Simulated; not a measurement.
Consider the following.

```cif
data_AsB
_chemical_formula_sum 'B1 As1'
_space_group_name_H-M_alt 'P 1'
_space_group_IT_number 1
_cell_length_a 2.93761
_cell_length_b 2.93761
_cell_length_c 2.93761
_cell_angle_alpha 90.000
_cell_angle_beta 90.000
_cell_angle_gamma 90.000
loop_
_space_group_symop_operation_xyz
  'x, y, z'
loop_
_atom_site_label
_atom_site_type_symbol
_atom_site_fract_x
_atom_site_fract_y
_atom_site_fract_z
_atom_site_occupancy
B1 B 0.00000 0.00000 0.00000 1
As1 As 0.50000 0.50000 0.50000 1
```

Q: Reduce this cell to its standard setting and name the space group.

A: Cubic, point group m-3m, Pearson symbol cP2, CsCl type structure; the primitive cell holds 2 atoms. Sites, in one of the equivalent choices of origin:

Space group Pm-3m (No. 221); a = b = c = 2.9376 Å, α = β = γ = 90.00°

```json
[
 {"atom": "B", "site": "1a", "symmetry": "m-3m", "x": "0.0000", "y": "0.0000", "z": "0.0000"},
 {"atom": "As", "site": "1b", "symmetry": "m-3m", "x": "0.5000", "y": "0.5000", "z": "0.5000"}
]
```

Relaxed structure: r2SCAN, not spin-polarised, no dispersion term. These elements were put into this structure type; it need not be a real phase. (spglib and pymatgen; tolerance 0.01 Å.)
